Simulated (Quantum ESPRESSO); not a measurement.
```
CELL_PARAMETERS angstrom
      4.04889     0.00000     0.00000
      0.00000     4.04889     0.00000
      0.00000     0.00000     5.87206
ATOMIC_POSITIONS crystal
  La 0.50000 0.00000 0.71590
  La 0.00000 0.50000 0.28410
  O  0.00000 0.00000 0.50000
  O  0.50000 0.50000 0.50000
  F  0.50000 0.50000 0.00000
  F  0.00000 0.00000 0.00000
```
The cell was made here from a computed Materials Project entry: strained by +1 % along the unique axis and by -0.5 % across it, atoms relaxed (PBE without dispersion, pw.x of a modified build of Quantum ESPRESSO, symmetry kept). The parent is LaOF in P4/nmm; whether this form has been observed was not checked. Stability against distortions was not tested. The run has no spin polarisation.

A lattice sum over point charges, one formal value an element (La +3, O -2, F -1), with no Sternheimer factor, costs far less than a self-consistent run. Taken along the main axis of each site's self-consistent tensor, it gives:

| site | V along that axis, point charges (a.u.) |
|---|---|
| La (atoms 1, 2) | 0.006 |
| O (atoms 3, 4) | 0.007 |
| F (atoms 5, 6) | -0.003 |

Q: How do the values of a PBE PAW density (pw.x of Quantum ESPRESSO, JTH datasets) with the all-electron reconstruction of Petrilli and co-workers compare?

A: 
```tsv
site	Vzz, PAW (a.u.)	PAW over point charges
La	0.246	39
O	0.021	2.8
F	0.044	–
```
  Cores are frozen. Against all-electron runs on small test molecules, this scheme's |Vzz| missed by −2 to +6 % on O, −6 to +4 % (−29 % in KF) on F. La had no test against all-electron runs. Spin–orbit coupling is left out, a limit on La.
